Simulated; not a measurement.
Unnamed-code input:

Unnamed-code input:
```yaml
crystal:
  lattice:
    - [1.6198221909, 0.935204778, 8.2749536223]
    - [-1.6198221909, 0.935204778, 8.2749536223]
    - [0.0, -1.870409556, 8.2749536223]
  atoms:
    - { symbol: Mg, position: [0.782616825, 0.782616825, 0.782616825] }
    - { symbol: Sc, position: [0.9953434545, 0.9953434545, 0.9953434545] }
    - { symbol: Al, position: [0.2133774655, 0.2133774655, 0.2133774655] }
    - { symbol: O, position: [0.8794114088, 0.8794114088, 0.8794114088] }
    - { symbol: O, position: [0.1380975965, 0.1380975965, 0.1380975965] }
    - { symbol: O, position: [0.7028619418, 0.7028619418, 0.7028619418] }
    - { symbol: O, position: [0.2880003079, 0.2880003079, 0.2880003079] }
kpoints:
  mp_grid: { grid: [10, 10, 10] }
basis: { xc_grid: 2 }
hamiltonian:
  xc: pbesol
  pseudopotentials: { kind: paw }
scf:
  occupations: { method: gaussian, width: 0.01 }
relax:
  f_tol: 0.002
  max_steps: 60
  cell: { stress_tol: 0.03 }
output: { eigenvalues: true }
```

Output (shortened):

```
Relaxation: its limit of steps is 60 (relax.max_steps)
basis.fft_grid_basis auto: the FFT boxes are laid along the combinations [[1, 0, -1], [0, 1, -1], [0, 0, 1]] of the cell's own vectors, 3.240, 3.240 and 8.484 …
Pseudopotentials: kind: paw
Pseudopotential: Mg, paw, valence charge 10
Pseudopotential: Sc, paw, valence charge 11
Pseudopotential: Al, paw, valence charge 3
Pseudopotential: O, paw, valence charge 6
Functional definition: PBEsol
Crystal: 7 atoms, lattice volume = 75.213 Å³
Basis set: ecut = 420 eV, 1485 PW (Γ), FFT grids on a1−a3, a2−a3, a3, exchange–correlation on 48×48×120 points (8 copies of the dense FFT grid, shifted against one another)
Bands: 31, of which v1, the nominal top of the filled ones, is band 24 counted from 1 (23 counted from 0)
Symmetry: 6 space group operations
Space group: R3m (ITA 160), of the structure as read, at distance tolerance 4.2e-5 Å
k-points: 116 of 1000 (time reversal used)
PAW frozen core: Mg, regenerated for the run's functional, and the local potential with it
PAW frozen core: Sc, regenerated for the run's functional, and the local potential with it
PAW frozen core: Al, regenerated for the run's functional, and the local potential with it
PAW frozen core: O, regenerated for the run's functional, and the local potential with it
Initial wavefunctions: pseudopotential atomic-orbital guess
Eigensolver: davidson
Functional: x = pbesol(κ = 0.804, μ = 0.12345679012345678), c = pbesol(β = 0.046)
all-band conjugate gradients solve this SCF's bands
SCF 1 converged in 8 iterations: F = -6803.205504 eV  dr2 = 3.42e-8
relax step   1: F+E_penalty+E_count = -6803.20550427 eV  Δ(F+E_penalty+E_count) = +0.000e0 eV  max|allowed force component| = 2.181e-3 eV/Å  Δτ_max = 0.0000 Å  P = -0.004 GPa  Ω = 75.213 Å³  (8 SCF iters, dr2 threshold 1.00e-7 eV, accepted)
density extrapolation: transplant  |δρ|_rms = 5.558e-2 e/Å³  SAD shift = 2.156e-4 e/Å³
Crystal: 7 atoms, lattice volume = 75.212 Å³
Initial density: handed on by an earlier stage of this run
Initial wavefunctions: those handed on with the density
SCF 2 converged in 6 iterations: F = -6803.205509 eV  dr2 = 2.58e-12
relax step   2: F+E_penalty+E_count = -6803.20550891 eV  Δ(F+E_penalty+E_count) = -4.641e-6 eV  max|allowed force component| = 1.386e-3 eV/Å  Δτ_max = 0.0001 Å  P = -0.001 GPa  Ω = 75.212 Å³  energy of the carried Pulay correction = +4.288e-6 eV  (6 SCF …
Crystal: 7 atoms, lattice volume = 75.212 Å³
Initial wavefunctions: pseudopotential atomic-orbital guess (no wavefunctions were taken with the density)
SCF 3 converged in 12 iterations: F = -6803.205509 eV  dr2 = 1.31e-16
relax step   3: F+E_penalty+E_count = -6803.20550891 eV  Δ(F+E_penalty+E_count) = -1.819e-12 eV  max|allowed force component| = 1.385e-3 eV/Å  Δτ_max = 0.0000 Å  P = -0.001 GPa  Ω = 75.212 Å³  stress off target by 1.60e-2 GPa  SCF on the basis re-selected at …
SCF converged after 12 iterations
Stability not checked: this state was not tested for a lower state beside it, because too few of the mixer's solves of this state at the end of the SCF gave a …
Free energy (F): -6803.205509 eV
Harris-Foulkes:  -6803.205509 eV  (|F-HF|=9.09e-13)
Internal energy: -6803.205509 eV  (E = F + TS)
E sigma→0 (E₀):  -6803.205509 eV
Fermi energy:    9.248850 eV
--- Per-component energies (eV) ---
  E_band       = -464.912324
  E_kinetic    = 1074.155018
  E_local      = -3787.272926  (includes V_loc(G=0)·N_el)
  E_nonlocal   = 377.350771
  E_hartree    = 1367.302595
  E_xc         = -469.450775
  E_vxc        = -577.743068  (∫ρ·V_xc dr)
  E_paw        = -2276.144358  (= ΣΔE_a)
  E_vpaw       = -286.017334  (= ΣTr[D̂ρ^β])
  E_aug_tail   = 0.010026  (compensation charges beyond the density's cutoff)
  E_ewald      = -3089.504038
  E_core_change = 0.348178  (= ΣΔE_core)
  E_smearing   =  0.000000  (= −TS)
  E_closure    =  0.000000  (closes the sum)
  Σ components = -6803.205509   (vs F -6803.205509, Δ=0.00e0)
--- Forces (eV/Å), atoms counted from 1 ---
  atom   1  Mg     0.00000000     0.00000000     0.00063598
  atom   2  Sc     0.00000000     0.00000000    -0.00069715
  atom   3  Al     0.00000000     0.00000000    -0.00138446
  atom   4  O      0.00000000     0.00000000     0.00013963
  atom   5  O      0.00000000     0.00000000     0.00127704
  atom   6  O      0.00000000     0.00000000    -0.00013970
  atom   7  O      0.00000000     0.00000000     0.00017452
  max |Σ_I F_I| component: 5.86e-6 eV/Å
--- Stress (GPa, compression-positive) ---
       -0.009459       0.000000       0.000000
        0.000000      -0.009459       0.000000
        0.000000       0.000000       0.016035
  P = ⅓ Tr σ = -0.0010 GPa (-0.010 kbar)
  The stress holds the Pulay correction. Without it, at fixed plane waves, as pw.x and ABINIT print it: P = -0.6841 GPa
  The stress includes an estimate of the error left by incomplete SCF convergence (largest component 0.0000 GPa).
--- Band table (eV; the first three rows and the last of 116) ---
  k-point 0: bands = ["-64.3664", "-39.7739", "-31.3260", "-31.3110", "-31.3110", "-18.6755", "-18.2991", "-18.2991", "-11.0363", "-9.4112", "-9.0565", "-8.1696", "2.5975", "4.0583", "4.1249", "4.1249", "4.7835", "4.7835", "4.8207", "6.1794", "6.1794", …
  k-point 1: bands = ["-64.3662", "-39.7684", "-31.3257", "-31.3142", "-31.3117", "-18.6607", "-18.3597", "-18.3089", "-10.9616", "-9.3384", "-9.0211", "-8.2170", "2.7002", "3.4429", "4.0554", "4.1815", "4.5679", "4.8477", "5.3707", "6.0589", "6.1609", …
  k-point 2: bands = ["-64.3657", "-39.7538", "-31.3260", "-31.3218", "-31.3137", "-18.6237", "-18.5112", "-18.3346", "-10.7565", "-9.1695", "-8.9281", "-8.3274", "2.5916", "3.0346", "3.8832", "3.9050", "4.5030", "5.0129", "5.4158", "5.8974", "6.0971", …
  k-point 115: bands = ["-64.3664", "-39.7739", "-31.3260", "-31.3110", "-31.3110", "-18.6756", "-18.2991", "-18.2991", "-11.0190", "-9.5775", "-8.8225", "-8.2559", "2.8749", "3.3415", "4.1298", "4.1298", "4.7708", "4.7708", "5.7589", "6.1979", "6.1979", …
  band table: 31 of 31 bands, residual norms ≤ 1.0e-3 eV
--- Relaxed structure (2 steps of the walk, 2 accepted, 1 SCFs on fresh bases) ---
  F+E_penalty+E_count = -6803.20550891 eV   max|allowed force component| = 1.385e-3 eV/Å   (the final SCF, on the basis selected at the relaxed cell)
to start a new deck from the relaxed geometry:
  cell:  # Å, volume = 75.2116 Å³
    - [1.6198290275948803, 0.935208725123074, 8.274773150041337]
    - [-1.6198290275948803, 0.935208725123074, 8.274773150041337]
    - [0.0, -1.870417450246148, 8.274773150041337]
  atoms:
    - { symbol: Mg, position: [0.7826190165141145, 0.7826190165141145, 0.7826190165141145] }
    - { symbol: Sc, position: [0.9953396189695793, 0.9953396189695793, 0.9953396189695793] }
    - { symbol: Al, position: [0.21337699444852104, 0.21337699444852104, 0.21337699444852104] }
    - { symbol: O, position: [0.8794143153523015, 0.8794143153523015, 0.8794143153523015] }
    - { symbol: O, position: [0.13809732816355721, 0.13809732816355721, 0.13809732816355721] }
    - { symbol: O, position: [0.7028604602651717, 0.7028604602651717, 0.7028604602651717] }
    - { symbol: O, position: [0.2880012662867545, 0.2880012662867545, 0.2880012662867545] }
```

Cost: around 90 core-seconds (rough) on shared cores.

The workflow started from a Materials Project entry (that database holds measured and hypothetical structures alike); the Crystallography Open Database copy checked does not list it. Whether it is the stable phase at ambient conditions was not checked. The PBEsol relaxation kept the symmetry of its start; whether a distortion lowers the energy is not shown. No spin polarisation was allowed.

Potentials: the later of the program's two PAW sets.

The unnamed code is a plane-wave DFT program.
